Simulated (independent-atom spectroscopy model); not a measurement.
Calculated for a thin film: kinematic factor at the mean atomic weight, Rutherford cross section in the laboratory frame with L'Ecuyer screening, area = atoms × cross section. Energy loss, isotope splitting and nuclear resonances are left out, resolution is ideal, and atoms about as light as the ion give no peak. Conditions: 0.2 MeV ¹H ions, scattering angle 170°.

Problem. Which composition gives this spectrum?

```csv
energy (keV),relative intensity
155.7,2.1
186.2,10.8
190.1,36.6
194.3,100.0
```

In this model the signal per atom, relative to the largest, is 0.0206 for the peak at 155.7, 0.216 for the peak at 186.2, 0.366 for the peak at 190.1, 1.00 for the peak at 194.3.

A. La₂Fe₃Se₄O₂
B. La₂FeSe₂O₂
C. La₄FeSe₆O
D. La₂Fe₂Se₂O₃

Solution. B. Assignments: 155.7 O, 186.2 Fe, 190.1 Se, 194.3 La. Intensity over signal per atom gives O 2.1/0.0206 ≈ 100, Fe 10.8/0.216 ≈ 50, Se 36.6/0.366 ≈ 100, La 100.0/1.00 ≈ 100, in the ratio 2 : 1 : 2 : 2.
